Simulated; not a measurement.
Input:

SiO₂:
```xyz
12
Lattice="4.9803 0.0000 0.0000 0.0000 4.9803 0.0000 0.0000 0.0000 6.9181" Properties=species:S:1:pos:R:3 pbc="T T T"
Si     1.5057     1.5057     0.0000
Si     3.9959     0.9844     5.1886
Si     0.9844     3.9959     1.7295
Si     3.4746     3.4746     3.4591
O      1.1864     0.5430     1.2544
O      3.6766     1.9471     3.9342
O      1.3038     3.0332     0.4752
O      3.7939     4.4373     4.7134
O      4.4373     3.7939     2.2047
O      1.9471     3.6766     2.9839
O      3.0332     1.3038     6.4429
O      0.5430     1.1864     5.6637
```

This is the r²SCAN-relaxed structure.

Q: All from r²SCAN in a plane-wave PAW code, unless another level is named. Predict the Bader charges.

A: Si +3.37, O -1.68 e.

α-Cristobalite, space group P4_12_12. The cell was relaxed with r²SCAN under the symmetry of its start.

Potentials: the later of the program's two PAW sets.
